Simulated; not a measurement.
This input for AcSb in the WC-type structure was spoiled on purpose:

```yaml
crystal:
  lattice:
    - [4.567088495509, -7.886744114793e-11, 0.0]
    - [-2.283544247686, 3.955214658482, 0.0]
    - [0.0, 0.0, 4.2060194507]
  atoms:
    - { symbol: Ac, position: [-3.700743415525e-17, 0.0, 0.0] }
    - { symbol: Sb, position: [0.6666666666667, 0.3333333333333, 0.5] }
basis:
  ecutwfc: 600
  ecutrho_ratio: 5
kpoints:
  mp_grid: { grid: [8, 8, 8] }
hamiltonian:
  xc: pbesol
scf:
  occupationss: { method: gaussian, width: 0.05 }
  max_iter: 80
output:
  forces: true
  stress: true
```

Launched as:
```sh
dft run input.yaml --threads 4 --pin off --max-ram 4096MiB --backend cpu --events-out ev --progress --plain --runs-dir out
```

**Question.** What is wrong with it?

**Answer.** A misspelt key. Against the sound input: scf.occupations: "occupations" → "occupationss" (the cap on iterations is only a precaution).

What the program printed:

```
Error: YAML parse error: error: line 17 column 3: unknown field `occupationss`, expected one of max_iter, algorithm, n_extra_bands, self_checks, convergence, lower_state_search, omitted_lower_state_checks, lower_solution_reach, mixing, occupations, eigensolver, initial_density, exx
  --> <input>:17:3
   |
```

The input was refused before any iteration. Cost: 0.01 s on 4 threads of Arm Neoverse V1 (shared host), peak memory 0.06 GiB. The run before the change (PBEsol, 600 eV, 8×8×8 mesh) gave:

| run | P (GPa) | gap on the mesh (eV) | cell moment (μB) | largest force component (eV/Å) |
| --- | --- | --- | --- | --- |
| sound | 0.0 | 0.06 | – | 0.000 |

The structure was built from a prototype; whether the compound forms in it isn't claimed.
